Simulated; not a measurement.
An input:

Input:
```yaml
crystal:
  lattice:
    - [-2.435, 2.435, 2.435]
    - [2.435, -2.435, 2.435]
    - [2.435, 2.435, -2.435]
  atoms:
    - { symbol: C, position: [0.322, 0.322, 0.322] }
    - { symbol: C, position: [0.0, 0.0, 0.678] }
    - { symbol: C, position: [0.0, 0.678, 0.0] }
    - { symbol: C, position: [0.678, 0.0, 0.0] }
    - { symbol: C, position: [0.0, 0.0, 0.322] }
    - { symbol: C, position: [0.678, 0.678, 0.678] }
    - { symbol: C, position: [0.0, 0.322, 0.0] }
    - { symbol: C, position: [0.322, 0.0, 0.0] }
kpoints:
  mp_grid: { grid: [7, 7, 7] }
hamiltonian:
  xc: r2scan
  pseudopotentials: { paw: { folder: ./paw }, kind: paw }
scf:
  occupations: { method: gaussian, width: 0.05 }
relax:
  f_tol: 0.02
  max_steps: 150
  cell: {}
output: { eigenvalues: true }
```

Question: How many symmetry operations and irreducible k-points will the run report?

Answer: 48 operations, 20 of 343 k-points.

Question: With a cutoff of 500 eV, how many plane waves at Γ?

Answer: 1481.

It took very roughly 23 core-seconds on shared server cores.

Space group Im-3m. The start of the workflow was typed in or built on a structure type; neither database checked (COD, Materials Project) lists it. It is not the phase usual at ambient conditions (space group No. 194, 227). The cell was relaxed with r²SCAN under the symmetry of its start; whether a distortion lowers the energy is not shown.

Potentials: the earlier of the program's two PAW sets. The files were generated under PBE; for other functionals the program regenerates the frozen cores, and for LDA and PBEsol the local potential too.

The program is a plane-wave DFT code.
